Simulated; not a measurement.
The relaxed structure here is a generated cell of Ag: the first start was made by placing the elements on the sites of a structure type, and the end was not matched to a known phase here, so it may be hypothetical. Known forms of Ag include space group No. 225.

The end point of a relaxation of Ag. Calculation: r2SCAN (plane waves to 500 eV, PAW, scalar-relativistic).

```xyz
2
Lattice="-2.6304 2.6304 1.3781 2.6304 -2.6304 1.3781 2.6304 2.6304 -1.3781" Properties=species:S:1:pos:R:3 pbc="T T T"
Ag     0.0000     2.6304     0.6890
Ag     0.0000     0.0000     0.0000
```

**Question.** Determine the symmetry and give the standard cell with its independent sites.

**Answer.** Space group I4₁/amd, origin choice 1 (No. 141); a = b = 5.261 Å, c = 2.756 Å, α = β = γ = 90.00°

```
atom  site  symmetry       x       y       z
----  ----  --------  ------  ------  ------
Ag      4a      -4m2  0.0000  0.0000  0.0000
```

This is the AFLOW prototype A_tI4_141_a (A5, as in Sn).

**Question.** Give the shortest distances between elements (the closest pairs, up to four, under 3.6 Å).

**Answer.** Ag–Ag 2.72 Å.

The volume per atom is 19.07 Å³ and the band gap is zero (metallic). The density of states at the Fermi level is about 0.25 states/eV/atom (0.05 eV Fermi–Dirac broadening, 19×19×19 k-mesh).

No spin polarisation in the result.

The run could not lower the symmetry of its start; a shaken copy of this end point relaxes with r2SCAN to Fm-3m (No. 225), 0.25 eV/atom lower.
